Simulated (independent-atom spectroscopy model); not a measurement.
Line intensities are computed for a thin foil, without absorption or detector efficiency. Only a fixed set of main lines is modelled (Kα, Kβ; from Sc Lℓ, Lη, Lα, Lβ1-4,6,15, Lγ1-3; from Gd Mα and Mβ, which are rough), and Siegbahn partners within 80 eV are merged at their weighted mean. Lines under 0.5 % are left out. Conditions: 200 keV beam, spectrum up to 20 keV.

Q: Every element of the compound shows at least one peak. Which elements are present, and in what ratio?

| energy (keV) | relative intensity |
| --- | --- |
| 0.884 | 5.6 |
| 0.907 | 2.0 |
| 1.012 | 100.0 |
| 1.035 | 38.9 |
| 1.107 | 5.2 |
| 1.120 | 3.5 |
| 1.155 | 1.3 |
| 1.282 | 75.2 |
| 1.317 | 31.8 |
| 1.384 | 4.4 |
| 1.482 | 1.1 |
| 1.694 | 26.7 |
| 1.752 | 11.5 |
| 1.823 | 1.6 |
| 8.631 | 93.6 |
| 9.572 | 12.8 |
| 10.532 | 61.6 |
| 11.724 | 9.0 |
| 13.375 | 16.5 |
| 14.958 | 2.6 |

In this model the signal per atom, relative to the largest, is 0.935 for the peak at 1.012, 0.938 for the peak at 1.282, 1.00 for the peak at 1.694.

A: RbZn₄As₃. Assignments: 0.884 Zn Lℓ, 0.907 Zn Lη, 1.012 Zn Lα1,2, 1.035 Zn Lβ1, 1.107 Zn Lβ3,4, 1.120 As Lℓ, 1.155 As Lη, 1.282 As Lα1,2, 1.317 As Lβ1, 1.384 As Lβ3,4, 1.482 Rb Lℓ, 1.694 Rb Lα1,2, 1.752 Rb Lβ1, 1.823 Rb Lβ3,4, 8.631 Zn Kα1,2, 9.572 Zn Kβ1,3, 10.532 As Kα1,2, 11.724 As Kβ1,3, 13.375 Rb Kα1,2, 14.958 Rb Kβ1,3. Intensity over signal per atom gives Zn 100.0/0.935 ≈ 110, As 75.2/0.938 ≈ 80, Rb 26.7/1.00 ≈ 27, in the ratio 4 : 3 : 1.
